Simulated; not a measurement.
Input file for the program:

Input:
```yaml
crystal:
  lattice:
    - [7.4512210164, 0.0, 0.0]
    - [0.0, 11.263380682, 0.0]
    - [-3.9346824057, 0.0, 7.4334402174]
  atoms:
    - { symbol: B, position: [0.3240353241, 0.3648583986, 0.2322573493] }
    - { symbol: B, position: [0.6759646759, 0.6351416014, 0.7677426507] }
    - { symbol: B, position: [0.6759646759, 0.8648583986, 0.2677426507] }
    - { symbol: B, position: [0.3240353241, 0.1351416014, 0.7322573493] }
    - { symbol: B, position: [0.5157676538, 0.1312124439, 0.2514713367] }
    - { symbol: B, position: [0.4842323462, 0.8687875561, 0.7485286633] }
    - { symbol: B, position: [0.4842323462, 0.6312124439, 0.2485286633] }
    - { symbol: B, position: [0.5157676538, 0.3687875561, 0.7514713367] }
    - { symbol: Se, position: [0.2560851111, 0.5332660098, 0.2234546552] }
    - { symbol: Se, position: [0.7439148889, 0.4667339902, 0.7765453448] }
    - { symbol: Se, position: [0.7439148889, 0.0332660098, 0.2765453448] }
    - { symbol: Se, position: [0.2560851111, 0.9667339902, 0.7234546552] }
    - { symbol: Se, position: [0.5764696739, 0.3003970747, 0.2586112664] }
    - { symbol: Se, position: [0.4235303261, 0.6996029253, 0.7413887336] }
    - { symbol: Se, position: [0.4235303261, 0.8003970747, 0.2413887336] }
    - { symbol: Se, position: [0.5764696739, 0.1996029253, 0.7586112664] }
    - { symbol: Se, position: [0.2586379546, 0.076783244, 0.2242413101] }
    - { symbol: Se, position: [0.7413620454, 0.923216756, 0.7757586899] }
    - { symbol: Se, position: [0.7413620454, 0.576783244, 0.2757586899] }
    - { symbol: Se, position: [0.2586379546, 0.423216756, 0.7242413101] }
    - { symbol: Se, position: [0.1067160439, 0.2626728648, 0.2109845833] }
    - { symbol: Se, position: [0.8932839561, 0.7373271352, 0.7890154167] }
    - { symbol: Se, position: [0.8932839561, 0.7626728648, 0.2890154167] }
    - { symbol: Se, position: [0.1067160439, 0.2373271352, 0.7109845833] }
kpoints:
  mp_grid: { grid: [4, 3, 4] }
hamiltonian:
  xc: r2scan
  pseudopotentials: { kind: paw }
scf:
  occupations: { method: gaussian, width: 0.01 }
relax:
  f_tol: 0.01
  max_steps: 60
  cell: { stress_tol: 0.008 }
output: { eigenvalues: true }
```

Output (shortened):

```
Pseudopotential: B, paw, valence charge 3
Pseudopotential: Se, paw, valence charge 16
Functional definition: r2SCAN
Crystal: 24 atoms, lattice volume = 623.858 Å³
Basis set: ecut = 500 eV, 15829 PW (Γ), exchange–correlation on 240×360×256 points (64 copies of the dense FFT grid, shifted against one another)
Bands: 168, of which v1, the nominal top of the filled ones, is band 140 counted from 1 (139 counted from 0)
Symmetry: 4 space group operations
Space group: P21/c (ITA 14), of the structure as read, at distance tolerance 8.5e-5 Å
k-points: 20 of 48
SCF 1 converged in 8 iterations: F = -88907.121637 eV  dr2 = 3.39e-8
relax step   1: F+E_penalty+E_count = -88907.12163727 eV  Δ(F+E_penalty+E_count) = +0.000e0 eV  max|allowed force component| = 5.471e-3 eV/Å  Δτ_max = 0.0000 Å  P = +0.013 GPa  Ω = 623.858 Å³  (8 SCF iters, dr2 threshold 1.00e-7 eV, accepted)
Crystal: 24 atoms, lattice volume = 623.661 Å³
SCF 2 converged in 6 iterations: F = -88907.121689 eV  dr2 = 7.11e-10
relax step   2: F+E_penalty+E_count = -88907.12168874 eV  Δ(F+E_penalty+E_count) = -5.147e-5 eV  max|allowed force component| = 4.586e-3 eV/Å  Δτ_max = 0.0014 Å  P = +0.000 GPa  Ω = 623.661 Å³  energy of the carried Pulay correction = +6.777e-6 eV  (6 SCF …
Crystal: 24 atoms, lattice volume = 623.517 Å³
SCF 3 converged in 5 iterations: F = -88907.121716 eV  dr2 = 7.61e-10
relax step   3: F+E_penalty+E_count = -88907.12171580 eV  Δ(F+E_penalty+E_count) = -2.706e-5 eV  max|allowed force component| = 2.063e-3 eV/Å  Δτ_max = 0.0003 Å  P =  0.000 GPa  Ω = 623.517 Å³  energy of the carried Pulay correction = +1.164e-5 eV  (5 SCF …
Crystal: 24 atoms, lattice volume = 623.431 Å³
SCF 4 converged in 8 iterations: F = -88907.121731 eV  dr2 = 2.89e-12
relax step   4: F+E_penalty+E_count = -88907.12173098 eV  Δ(F+E_penalty+E_count) = -1.518e-5 eV  max|allowed force component| = 1.578e-3 eV/Å  Δτ_max = 0.0008 Å  P = -0.002 GPa  Ω = 623.431 Å³  energy of the carried Pulay correction = +1.437e-5 eV  (8 SCF iters, accepted)
Crystal: 24 atoms, lattice volume = 623.448 Å³
Basis set: ecut = 500 eV, 15825 PW (Γ), exchange–correlation on 240×360×256 points (64 copies of the dense FFT grid, shifted against one another)
SCF 5 converged in 8 iterations: F = -88907.121736 eV  dr2 = 1.93e-12
relax step   5: F+E_penalty+E_count = -88907.12173577 eV  Δ(F+E_penalty+E_count) = -4.786e-6 eV  max|allowed force component| = 1.352e-3 eV/Å  Δτ_max = 0.0006 Å  P = -0.002 GPa  Ω = 623.448 Å³  energy of the carried Pulay correction = +1.362e-5 eV  (8 SCF iters, accepted)
Crystal: 24 atoms, lattice volume = 623.448 Å³
SCF 6 converged in 5 iterations: F = -88907.121724 eV  dr2 = 2.19e-12
relax step   6: F+E_penalty+E_count = -88907.12172369 eV  Δ(F+E_penalty+E_count) = +1.208e-5 eV  max|allowed force component| = 1.351e-3 eV/Å  Δτ_max = 0.0000 Å  P = -0.002 GPa  Ω = 623.448 Å³  stress off target by 5.99e-3 GPa  SCF on the basis re-selected at …
SCF converged after 5 iterations
Stability not checked: this state was not tested for a lower state beside it, because too few of the mixer's solves of this state at the end of the SCF gave a …
Free energy (F): -88907.121724 eV
Harris-Foulkes:  -88907.121724 eV  (|F-HF|=0.00e0)
Internal energy: -88907.121724 eV  (E = F + TS)
E sigma→0 (E₀):  -88907.121724 eV
Fermi energy:    4.953824 eV
--- Per-component energies (eV) ---
  E_band       = -7345.883197
  E_kinetic    = 2251.656684
  E_local      = -46760.521999  (includes V_loc(G=0)·N_el)
  E_nonlocal   = -9421.460857
  E_hartree    = 22602.329249
  E_xc         = -1807.358633
  E_vxc        = -2003.205306  (∫ρ·V_xc dr)
  E_paw        = -31444.318896  (= ΣΔE_a)
  E_vpaw       = 3281.171561  (= ΣTr[D̂ρ^β])
  E_aug_tail   = -0.003325  (compensation charges beyond the density's cutoff)
  E_vtau       = 101.821519  (kinetic-family band-sum trace: ∫τ·v_τ [+ j·A + Jᵃ·Aᵃ] dr)
  E_ewald      = -24299.060088
  E_core_change = -28.383861  (= ΣΔE_core)
  E_smearing   =  0.000000  (= −TS)
  E_closure    =  0.000000  (closes the sum)
  Σ components = -88907.121724   (vs F -88907.121724, Δ=0.00e0)
--- Forces (eV/Å), atoms counted from 1 ---
  atom   1  B     -0.00011311     0.00054323     0.00002649
  atom   2  B      0.00011311    -0.00054323    -0.00002649
  atom   3  B      0.00011311     0.00054323    -0.00002649
  atom   4  B     -0.00011311    -0.00054323     0.00002649
  atom   5  B     -0.00005752     0.00086080     0.00006950
  atom   6  B      0.00005752    -0.00086080    -0.00006950
  atom   7  B      0.00005752     0.00086080    -0.00006950
  atom   8  B     -0.00005752    -0.00086080     0.00006950
  atom   9  Se     0.00042234    -0.00041760     0.00038673
  atom  10  Se    -0.00042234     0.00041760    -0.00038673
  atom  11  Se    -0.00042234    -0.00041760    -0.00038673
  atom  12  Se     0.00042234     0.00041760     0.00038673
  atom  13  Se    -0.00135074    -0.00108911    -0.00033098
  atom  14  Se     0.00135074     0.00108911     0.00033098
  atom  15  Se     0.00135074    -0.00108911     0.00033098
  atom  16  Se    -0.00135074     0.00108911    -0.00033098
  atom  17  Se     0.00035114    -0.00010105    -0.00016464
  atom  18  Se    -0.00035114     0.00010105     0.00016464
  atom  19  Se    -0.00035114    -0.00010105     0.00016464
  atom  20  Se     0.00035114     0.00010105    -0.00016464
  atom  21  Se     0.00126295     0.00021921     0.00073392
  atom  22  Se    -0.00126295    -0.00021921    -0.00073392
  atom  23  Se    -0.00126295     0.00021921    -0.00073392
  atom  24  Se     0.00126295    -0.00021921     0.00073392
  max |Σ_I F_I| component: 2.17e-19 eV/Å
--- Stress (GPa, compression-positive) ---
       -0.005065       0.000000      -0.002590
        0.000000      -0.002021       0.000000
       -0.002590       0.000000       0.001300
  P = ⅓ Tr σ = -0.0019 GPa (-0.019 kbar)
--- Band table (eV; the first three rows and the last of 20) ---
  k-point 0: bands = ["-44.6436", "-44.6436", "-44.6436", "-44.6436", "-44.5929", "-44.5929", "-44.5929", "-44.5929", "-44.5214", "-44.5214", "-44.5213", "-44.5213", "-44.5019", "-44.5019", "-44.5019", "-44.5019", "-44.5015", "-44.5015", "-44.5015", …
  k-point 1: bands = ["-44.6436", "-44.6436", "-44.6436", "-44.6436", "-44.5929", "-44.5929", "-44.5929", "-44.5929", "-44.5214", "-44.5214", "-44.5213", "-44.5213", "-44.5019", "-44.5019", "-44.5019", "-44.5019", "-44.5015", "-44.5015", "-44.5015", …
  k-point 2: bands = ["-44.6436", "-44.6436", "-44.6436", "-44.6436", "-44.5929", "-44.5929", "-44.5929", "-44.5929", "-44.5214", "-44.5214", "-44.5213", "-44.5213", "-44.5019", "-44.5019", "-44.5019", "-44.5019", "-44.5015", "-44.5015", "-44.5015", …
  k-point 19: bands = ["-44.6436", "-44.6436", "-44.6436", "-44.6436", "-44.5929", "-44.5929", "-44.5929", "-44.5929", "-44.5214", "-44.5214", "-44.5213", "-44.5213", "-44.5019", "-44.5019", "-44.5019", "-44.5019", "-44.5015", "-44.5015", "-44.5015", …
--- Relaxed structure (5 steps of the walk, 5 accepted, 1 SCFs on fresh bases) ---
  F+E_penalty+E_count = -88907.12172369 eV   max|allowed force component| = 1.351e-3 eV/Å   (the final SCF, on the basis selected at the relaxed cell)
  cell:  # Å, volume = 623.4484 Å³
    - [7.455365628611997, 0.0, -0.00503758398141687]
    - [0.0, 11.263862655715505, 0.0]
    - [-3.941896567244353, 0.0, 7.426770406554715]
  atoms:
    - { symbol: B, position: [0.32399791397626776, 0.36486332944044253, 0.23220201239122878] }
    - { symbol: B, position: [0.6760020860237326, 0.6351366705595576, 0.7677979876087714] }
    - { symbol: B, position: [0.6760020860237324, 0.8648633294404424, 0.26779798760877116] }
    - { symbol: B, position: [0.32399791397626765, 0.13513667055955758, 0.7322020123912286] }
    - { symbol: B, position: [0.5158158584950068, 0.13116039845907007, 0.25157278436702885] }
    - { symbol: B, position: [0.4841841415049935, 0.8688396015409298, 0.7484272156329713] }
    - { symbol: B, position: [0.4841841415049935, 0.63116039845907, 0.24842721563297118] }
    - { symbol: B, position: [0.5158158584950068, 0.36883960154093, 0.7515727843670288] }
    - { symbol: Se, position: [0.25608265899941624, 0.5332925800918704, 0.2234551528486931] }
    - { symbol: Se, position: [0.7439173410005842, 0.46670741990812975, 0.7765448471513071] }
    - { symbol: Se, position: [0.7439173410005839, 0.03329258009187029, 0.27654484715130695] }
    - { symbol: Se, position: [0.25608265899941607, 0.9667074199081299, 0.7234551528486929] }
    - { symbol: Se, position: [0.5762932163076329, 0.3003888140242502, 0.25843618106147453] }
    - { symbol: Se, position: [0.4237067836923673, 0.6996111859757498, 0.7415638189385253] }
    - { symbol: Se, position: [0.4237067836923673, 0.8003888140242502, 0.24156381893852544] }
    - { symbol: Se, position: [0.5762932163076329, 0.19961118597574976, 0.7584361810614746] }
    - { symbol: Se, position: [0.258818172047081, 0.07671863956928456, 0.22449809210445715] }
    - { symbol: Se, position: [0.7411818279529191, 0.9232813604307154, 0.7755019078955427] }
    - { symbol: Se, position: [0.7411818279529192, 0.5767186395692846, 0.27550190789554285] }
    - { symbol: Se, position: [0.25881817204708096, 0.4232813604307154, 0.7244980921044571] }
    - { symbol: Se, position: [0.10688152883645691, 0.26262028739012006, 0.21109973949248811] }
    - { symbol: Se, position: [0.8931184711635434, 0.7373797126098799, 0.7889002605075118] }
    - { symbol: Se, position: [0.8931184711635434, 0.76262028739012, 0.288900260507512] }
    - { symbol: Se, position: [0.10688152883645696, 0.23737971260988, 0.7110997394924883] }
```

Cost: about 16 core-minutes (a rough figure) on shared cores.

Space group P2_1/c. The workflow started from a Materials Project entry (that database holds measured and hypothetical structures alike); the Crystallography Open Database copy checked does not list it. Its standing as an ambient phase is unchecked. Symmetry was held in the r²SCAN relaxation; its stability against distortions is not shown here. A crystal of weakly bound chains computed without a dispersion correction: the cell and the soft elastic constants depend strongly on that. Spin–orbit coupling is left out wherever it is not named.

Potentials: the later of the program's two PAW sets.

The program is a plane-wave DFT code.
